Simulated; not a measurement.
Ti2C in space group R-3m (No. 166; Ti on 6c, C on 3b) at seven volumes, LDA (plane waves, PAW), shape and atoms relaxed at each. One row is withheld.

```json
[
 {"V (Å³/atom)": "11.365", "P (GPa)": "?"},
 {"V (Å³/atom)": "11.740", "P (GPa)": "10.72"},
 {"V (Å³/atom)": "12.115", "P (GPa)": "4.90"},
 {"V (Å³/atom)": "12.490", "P (GPa)": "0.00"},
 {"V (Å³/atom)": "12.864", "P (GPa)": "-4.12"},
 {"V (Å³/atom)": "13.239", "P (GPa)": "-7.57"},
 {"V (Å³/atom)": "13.614", "P (GPa)": "-10.47"}
]
```

Problem. Fit the shown pressures and predict the withheld one.

Solution. P = (3/2)B₀(x^(7/2) − x^(5/2))[1 + (3/4)(B′ − 4)(x − 1)] with x = (V₀/V)^(2/3). Least squares on the six rows gives V₀ = 12.490 Å³/atom, B₀ = 149 GPa, B′ = 4.80. At V = 11.365, x = 1.0649 and P = 17.65 GPa. The run itself gave 17.58 GPa.

The first step of the workflow began from a Materials Project structure, measured or hypothetical; the Crystallography Open Database copy checked does not list it. Its standing as an ambient phase is unchecked. The LDA relaxation kept the symmetry of its start; of distortions, only those at the zone centre were tested. The run is not spin-polarised.

Potentials: the later of the program's two PAW sets.
